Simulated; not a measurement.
AlPd (CsCl type, Pm-3m) under volume change, PBEsol in a plane-wave PAW code, scaled uniformly.

| V (Å³/atom) | E − E(relaxed) (meV/atom) | P (GPa) |
|---|---|---|
| 12.805 | 72.4 | 20.03 |
| 13.227 | 30.3 | 12.18 |
| 13.649 | 7.1 | 5.57 |
| 14.071 | 0.0 | 0.00 |
| 14.493 | 6.4 | -4.70 |
| 14.915 | 24.1 | -8.67 |
| 15.337 | 51.5 | -12.01 |

Q: What does a third-order Birch–Murnaghan fit give for V₀, B₀ and B′?

A: V₀ = 14.07 Å³/atom, B₀ = 170 GPa, B′ = 4.7.

The start of the workflow was typed in or built on a structure type; the Crystallography Open Database copy checked does not list it. Its standing as an ambient phase is unchecked. The PBEsol relaxation kept the symmetry of its start; of distortions, only those at the zone centre were tested. No spin polarisation was allowed.

Potentials: the earlier of the program's two PAW sets. The files were generated under PBE; for other functionals the program regenerates the frozen cores, and for LDA and PBEsol the local potential too.
